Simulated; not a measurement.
FeCo (CsCl type, Pm-3m) at seven volumes, the unnamed program at the PBEsol level (PAW), scaled uniformly. One row is withheld.

```
V (Å³/atom)  P (GPa)
-----------  -------
9.991          25.55
10.320         15.34
10.650          6.94
10.979          0.00
11.309         -5.83
11.638             ?
11.967        -15.28
```

Problem. Fit the shown pressures and predict the withheld one.

Solution. P = (3/2)B₀(x^(7/2) − x^(5/2))[1 + (3/4)(B′ − 4)(x − 1)] with x = (V₀/V)^(2/3). Least squares on the six rows gives V₀ = 10.977 Å³/atom, B₀ = 216 GPa, B′ = 4.76. At V = 11.638, x = 0.9618 and P = -10.99 GPa. The run itself gave -10.93 GPa.

The PBEsol relaxation kept the symmetry of its start. Spin order of the final state: ferromagnetic, chosen from 4 collinear starts compared on coarse meshes (ties went to the first, and starts can fall back to one state), not a proven ground state. Textbook magnetic order: ferromagnetic.

Potentials: the earlier of the program's two PAW sets. The files were generated under PBE; for other functionals the program regenerates the frozen cores, and for LDA and PBEsol the local potential too.
